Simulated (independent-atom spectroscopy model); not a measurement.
## X-ray reflectivity of C / SnO₂ / ZnSe / SrTiO₃

Simulated: specular X-ray reflectivity by Parratt recursion with Névot-Croce roughness and Henke factors; no beam divergence or background; θ is the grazing angle of incidence, not 2θ. Photon energy 8047.8 eV; layers from the top.

```
 layer  density (g/cm³)  thickness (nm)  roughness of its top (nm)
     C             2.06            7.26                       0.73
  SnO₂             6.23            3.56                        0.3
  ZnSe              4.5            6.85                       0.82
SrTiO₃             5.12       substrate                       0.53
```

(θ (°), log₁₀ R): (0.100, 0.00), (0.150, -0.01), (0.200, -0.02), (0.250, -0.05), (0.300, -0.23), (0.350, -1.60), (0.400, -1.69), (0.450, -1.79), (0.500, -1.76), (0.550, -1.80), (0.600, -1.94), (0.650, -2.14), (0.700, -2.36), (0.750, -2.54), (0.800, -2.73), (0.850, -2.97), (0.900, -3.23), (0.950, -3.41), (1.000, -3.51), (1.050, -3.63), (1.100, -3.78), (1.150, -3.85), (1.200, -3.80), (1.250, -3.78), (1.300, -3.85), (1.350, -4.02), (1.400, -4.28), (1.450, -4.57), (1.500, -4.75), (1.550, -4.76), (1.600, -4.65), (1.650, -4.53), (1.700, -4.46), (1.750, -4.47), (1.800, -4.54), (1.850, -4.67), (1.900, -4.82), (1.950, -4.92), (2.000, -4.98), (2.050, -5.02)

The reflectivity stays below one half from 0.35° on. Away from its ends the grid shows 3 minima deeper than 0.02 in log₁₀ R, and log₁₀ R is -5.0 at 2.05°.
